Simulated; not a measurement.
Phonons of a relaxed structure of Cu by density-functional perturbation theory (low response-accuracy setting, no LO–TO term) at Γ and zone-boundary points with q components 0 or ½ of the primitive reciprocal vectors. The numbers are results of PBEsol (plane waves to 420 eV, PAW, scalar-relativistic), not measurements. Γ-centred k-mesh 22×22×22, Fermi–Dirac smearing 0.05 eV. The values are rounded to 5 cm⁻¹; their convergence with mesh and smearing was not tested here.

```yaml
crystal:
  lattice:
    - [0.00000, 1.78189, 1.78189]
    - [1.78189, 0.00000, 1.78189]
    - [1.78189, 1.78189, 0.00000]
  atoms:
    - { symbol: Cu, position: [0.00000, 0.00000, 0.00000] }
```

Space group Fm-3m (No. 225), fcc (Cu type).

```
q            wavenumbers (cm⁻¹; i marks imaginary)
-----------  -------------------------------------
Γ                                           0 (×3)
L (½, 0, 0)                          120 (×2), 260
X (½, ½, 0)                          180 (×2), 260
```

Question: What do these wavenumbers say about the structure?

Answer: No instability shows at these points (nothing beyond 15i cm⁻¹, the threshold used here). Other wavevectors were not sampled, so this does not prove stability.

No spin polarisation in the result.
